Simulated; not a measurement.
Data:

ZnSe:
```xyz
2
Lattice="0.0000 2.6065 2.6065 2.6065 0.0000 2.6065 2.6065 2.6065 0.0000" Properties=species:S:1:pos:R:3 pbc="T T T"
Zn     0.0000     0.0000     0.0000
Se     2.6065     2.6065     2.6065
```

This is the LDA-relaxed structure.

Problem. All from plane-wave PAW LDA, unless another level is named. Predict the bulk modulus (Birch–Murnaghan fit).

Solution. 89.5 GPa.

Problem. Give the highest zone-centre frequency.

Solution. 93 cm^-1.

Space group Fm-3m (rock salt). This is a known high-pressure phase of the composition, computed here at zero pressure and temperature. Symmetry was held in the LDA relaxation; its stability against distortions is not shown here. As this level gives no gap, phonon frequencies hold no LO–TO term and depend on the k-mesh and smearing (Fermi–Dirac, 0.1 eV here).

Potentials: the earlier of the program's two PAW sets. The files were generated under PBE; for other functionals the program regenerates the frozen cores, and for LDA and PBEsol the local potential too.
